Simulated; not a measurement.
ScCuS$_{2}$ (space group P3m1)

```
ScCuS2
1.0
    3.69934     0.00000     0.00000
   -1.84967     3.20372     0.00000
    0.00000     0.00000     5.90894
Sc Cu S
1 1 2
Direct
  0.00000   0.00000   0.00458
  0.33333   0.66667   0.39672
  0.66667   0.33333   0.26486
  0.33333   0.66667   0.77663
```

Grid over V/V₀ and (c/a)/(c/a)₀, subscript 0 meaning the relaxed cell; the conventional c axis lies along z; no internal relaxation.

Method: PBEsol (plane waves to 420 eV, PAW, scalar-relativistic). k mesh 10×10×6 (Γ-centred), Fermi-Dirac smearing 0.05 eV. Stress and pressure are positive under compression. As the atoms are clamped, bonds stretch with the cell, which overstates energies and stresses. ScCuS2 is run without spin polarisation. ScCuS2 was relaxed with its symmetry unable to fall.

What σxx (GPa) does the calculation give at all points of the grid V/V₀ = 0.920, 0.960, 1.000, 1.040, 1.080 by (c/a)/(c/a)₀ = 0.960, 0.980, 1.000, 1.020, 1.040?

σxx (GPa), with V/V₀ across and (c/a)/(c/a)₀ down:

```csv
(c/a)/(c/a)₀ \ V/V₀,0.920,0.960,1.000,1.040,1.080
0.960,7.8,2.5,-1.8,-5.3,-8.0
0.980,8.9,3.5,-0.9,-4.5,-7.3
1.000,10.0,4.5,0.0,-3.6,-6.6
1.020,11.2,5.5,0.9,-2.8,-5.8
1.040,12.3,6.5,1.9,-1.9,-5.0
```

(A scan under strain: stresses follow from slopes of the energy per volume, elastic moduli from its curvatures.)
